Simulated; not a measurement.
# Calculated with an electronic-structure code: Ag₂HgPb₄, single run

Input:

```yaml
crystal:
  lattice:
    - [5.85433301, -0.01602416, -0.05224276]
    - [-0.01602416, 5.77446582, 0.0757098]
    - [-0.05224276, 0.0757098, 5.8564652]
  atoms:
    - { symbol: Hg, position: [0.981006, 0.978101, 0.979238] }
    - { symbol: Ag, position: [0.947254, 0.489065, 0.524705] }
    - { symbol: Ag, position: [0.48463, 0.983733, 0.511457] }
    - { symbol: Pb, position: [0.248909, 0.293381, 0.234353] }
    - { symbol: Pb, position: [0.248435, 0.743228, 0.760521] }
    - { symbol: Pb, position: [0.751713, 0.759011, 0.217693] }
    - { symbol: Pb, position: [0.730887, 0.258096, 0.754322] }
kpoints:
  mp_grid: { grid: [3, 3, 3], shift: [0.0, 0.5, 0.0] }
magnetization:
  spin_polarized: false
scf:
  occupations: { method: fermi_dirac }
  max_iter: 75
hamiltonian:
  pseudopotentials: { kind: paw }
  xc: r2scan
  hubbard: { sites: [{ species: Ag, l: d, u_eff: 20.0 }] }
basis:
  ecutwfc: 500
output:
  forces: true
  stress: true
  eigenvalues: true
```

Run with:

```bash
dft run input.yaml --threads 1 --pin off --max-ram 2560MiB --backend cpu --events-out ev --progress --plain --runs-dir out
```

Origin of the cell: a known structure type with other elements, at an estimated volume, so it need not be a known compound.

The smearing width isn't typed, so it takes its default of 0.1 eV.

Output (shortened):

```
Hg: projections on atomic orbitals take those of the free atom [Kr 4d10 4f14] 5s2 5p6 5d10 6s2, of charge +0.00 (hamiltonian.pseudopotentials.projection_atoms); the dataset's partial waves le […]
Ag: projections on atomic orbitals take those of the free atom [Ar 3d10] 4s2 4p6 4d10 5s1, of charge +0.00 (hamiltonian.pseudopotentials.projection_atoms); the dataset's partial waves leave a […]
Pb: projections on atomic orbitals take those of the free atom [Xe 4f14] 5d10 6s2 6p2, of charge +0.00 (hamiltonian.pseudopotentials.projection_atoms); the dataset's partial waves leave at mo […]
Pseudopotentials: kind: paw
Pseudopotential: Hg, paw, valence charge 20, recommended cutoff 500 eV (meta_gga), Hg.paw
Pseudopotential: Ag, paw, valence charge 19, recommended cutoff 500 eV (meta_gga), Ag.paw
Pseudopotential: Pb, paw, valence charge 14, recommended cutoff 500 eV (meta_gga), Pb.paw
Functional definition: r2SCAN
  exchange = r2scan_x(k0 = k0, k1 = k1, a1 = a1)
  correlation = r2scan_c
Crystal: 7 atoms, lattice volume = 197.931 Å³
[… 15 lines left out …]
Initial density: superposition of atomic densities (chi_scale 0.1, normalization cell, long waves of neutral atoms under a Hubbard term (reshape's long-wave potential 0.01 eV rms, cloud 2.91 Å wide))
Functional: x = r2scan, c = r2scan; τ floored in thin density (d = 2e-4 eV/Å³)
SCF iter   1: F=—  HF=-76709.597914 eV  Δρ=2.57e-2  dr2=3.11e0  dr2_τ=1.13e-1
SCF iter   2: F=—  HF=-76709.024561 eV  Δρ=1.44e-2  dr2=1.23e0  dr2_τ=7.90e-3
SCF iter   3: F=—  HF=-76708.760459 eV  Δρ=4.55e-3  dr2=1.20e-1  dr2_τ=3.68e-3  defer=2
SCF iter   4: F=—  HF=-76708.745011 eV  Δρ=1.27e-3  dr2=9.04e-3  dr2_τ=1.37e-4  defer=10
[… 3 lines left out …]
SCF iter   8: F=—  HF=-76708.746194 eV  Δρ=3.32e-5  dr2=4.76e-6  dr2_τ=1.12e-7  defer=10
SCF iter   9: F=—  HF=-76708.746196 eV  Δρ=1.50e-5  dr2=8.43e-7  dr2_τ=2.02e-8  defer=10
SCF iter  10: F=—  HF=-76708.746196 eV  Δρ=6.86e-6  dr2=1.51e-7  dr2_τ=8.35e-9  defer=10
SCF iter  11: F=-76708.746196 eV  HF=-76708.746196 eV  Δρ=2.60e-6  dr2=2.16e-8  dr2_τ=6.05e-10
SCF 1 converged in 11 iterations: F = -76708.746196 eV  dr2 = 2.16e-8
SCF converged after 11 iterations
Free energy (F): -76708.746196 eV
Harris-Foulkes:  -76708.746196 eV  (|F-HF|=6.50e-9)
Internal energy: -76708.596736 eV  (E = F + TS)
E sigma→0 (E₀):  -76708.671466 eV
Entropy (-TS):   -0.149461 eV (-21.352 meV/atom)
[… 24 lines left out …]
  atom   4  Pb     0.637832     0.815827    -0.914342
  atom   5  Pb     1.456301    -3.626770     0.843263
  atom   6  Pb    -4.975811    -3.826949     2.925040
  atom   7  Pb    -5.040606    -0.775059     3.798118
  max |Σ_I F_I| component: 1.19e-5 eV/Å
--- Stress (GPa, compression-positive) ---
       21.749283       6.295421     -10.552027
        6.295421      21.627752      -9.839329
      -10.552027      -9.839329      22.215808
  P = ⅓ Tr σ = 21.8643 GPa (218.643 kbar)
Occupation matrices written to <dir>
```

Question: What is wrong with this input?

Answer: It holds an enormous U: `hamiltonian.hubbard` typed as { sites: [{ species: Ag, l: d, u_eff: 20.0 }] }. Self-consistency was reached. Its numbers aren't properties of the system.

The run took 49 s of wall time on 1 CPU thread(s) of a shared host, from the program's own first density.
